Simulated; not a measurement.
CaSi₂ (R-3m), relaxed with PBEsol (plane waves, PAW): a = b = 3.849 Å, c = 29.865 Å, α = β = 90.00°, γ = 120.00°.

| Property | Value |
|---|---|
| ΔH_f (eV/atom) | -0.43 |
| highest Γ mode, no LO–TO term (cm⁻¹) | 453 |

**Question.** The same phase is relaxed and computed with LDA in the same code. What are the cell and these values now?

**Answer.** a = b = 3.8211 Å, c = 29.4026 Å, α = β = 90.00°, γ = 120.00°.

- ΔH_f (eV/atom) = -0.46
- highest Γ mode, no LO–TO term (cm⁻¹) = 460

Standing as an ambient phase not checked: CaSi2, R-3m (Ca on 6c, Si on 6c, Si on 6c). All cells were relaxed under the symmetry of their starts (and spin orders); stability against distortions was not tested throughout.

Potentials: the later of the program's two PAW sets.

The program is a plane-wave DFT code.

Formation energies count from the lowest solids of the elements computed at the same level, not from gases.
